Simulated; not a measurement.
Input:

CrSBr:
```xyz
6
Lattice="3.4874 0.0000 0.0000 0.0000 4.6609 0.0000 0.0000 0.0000 8.3727" Properties=species:S:1:pos:R:3 pbc="T T T"
Cr     1.7437     0.0000     7.3551
Cr     0.0000     2.3305     1.0176
S      1.7437     2.3305     7.8077
S      0.0000     0.0000     0.5650
Br     0.0000     0.0000     5.5813
Br     1.7437     2.3305     2.7913
```
The run is spin-polarised.

This is the PBEsol-relaxed structure.

**Question.** All from the unnamed program at the PBEsol level (PAW), unless another level is named. Estimate the magnetic order.

**Answer.** ferromagnetic.

Space group Pmmn. The first step of the workflow began from a Materials Project structure, measured or hypothetical; the Crystallography Open Database copy checked does not list it. Whether it is the stable phase at ambient conditions was not checked. The cell was relaxed with PBEsol under the symmetry of its start; whether a distortion lowers the energy is not shown. Magnetic state: ferromagnetic, chosen from 5 collinear starts compared on coarse meshes (ties went to the first, and starts can fall back to one state), not a proven ground state. Ferromagnetic layers stacked antiparallel, the order known for bulk CrSBr, were not among the starts. No Hubbard U is applied. A crystal of weakly bound layers computed without a dispersion correction: the cell and the soft elastic constants depend strongly on that.

Potentials: the later of the program's two PAW sets.
